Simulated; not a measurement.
**Computed properties of NiTe**

NiTe:
```cif
data_Ni2Te2
_chemical_formula_sum 'Ni2 Te2'
_space_group_name_H-M_alt 'P63/mmc'
_space_group_IT_number 194
_space_group_name_Hall '-P 6c 2c'
_cell_length_a 4.02962
_cell_length_b 4.02962
_cell_length_c 5.29044
_cell_angle_alpha 90.000
_cell_angle_beta 90.000
_cell_angle_gamma 120.000
loop_
_atom_site_label
_atom_site_type_symbol
_atom_site_symmetry_multiplicity
_atom_site_Wyckoff_symbol
_atom_site_fract_x
_atom_site_fract_y
_atom_site_fract_z
_atom_site_occupancy
Ni1 Ni 2 a 0.00000 0.00000 0.00000 1
Te1 Te 2 c 0.33333 0.66667 0.25000 1
```

Space group P6_3/mmc (No. 194), NiAs type; conventional cell a = 4.030 Å, b = 4.030 Å, c = 5.290 Å, α = 90.00°, β = 90.00°, γ = 120.00°.

Method: PBE (plane waves, PAW). Geometry: relaxed at this level of theory. Other levels are named where they apply.

Cell and energy:

| Quantity | Value |
|---|---|
| Volume per atom | 18.60 Å³ |
| Density | 8.32 g/cm³ |
| Formation energy from the elements (no fitted shifts) | -0.17 eV/atom |

Electronic structure:

| Property | Result |
|---|---|
| Electronic character | metallic (no gap) |
| Density of states at the Fermi level | 0.62 states/eV per atom (mean over ±0.08 eV) |

Magnetism:

| Quantity | Result |
|---|---|
| Magnetic order | non-magnetic (starting moments vanished) |

Mechanics:

| Quantity | Value |
|---|---|
| Bulk modulus (Birch–Murnaghan fit) | 100 GPa |
| Pressure derivative B′ | 5.0 |

The workflow started from an entry of the Crystallography Open Database (COD). Its standing as an ambient phase is unchecked. The cell was relaxed with PBE under the symmetry of its start; whether a distortion lowers the energy is not shown. The workflow began spin-polarised and lost its moments. The references are the lowest solids computed at this level, not always the standard phases. Scalar-relativistic: spin–orbit coupling is off unless named, which matters more the heavier the elements.

Potentials: the later of the program's two PAW sets.
